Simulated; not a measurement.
MgSe (wurtzite, P6_3mc) is relaxed with r²SCAN (plane waves, PAW). What lattice parameters of the conventional cell result?

a = 4.223 Å, c = 6.816 Å.

Give the free coordinates with the occupied sites.

In one choice of origin and axes:

```csv
atom,site,symmetry,x,y,z
Mg,2b,3m.,0.6667,0.3333,0.4982
Se,2b,3m.,0.3333,0.6667,0.3768
```

Is it a metal or does it have a gap at this level?

A gap of 3.35 eV, direct.

The first step of the workflow began from a Materials Project structure, measured or hypothetical; the Crystallography Open Database copy checked does not list it. COD files the formula under space group No. 225, so this cell is another polymorph or a model. Whether it is the stable phase at ambient conditions was not checked. The r²SCAN relaxation kept the symmetry of its start; whether a distortion lowers the energy is not shown. Spin–orbit coupling is left out wherever it is not named.

Potentials: the earlier of the program's two PAW sets.
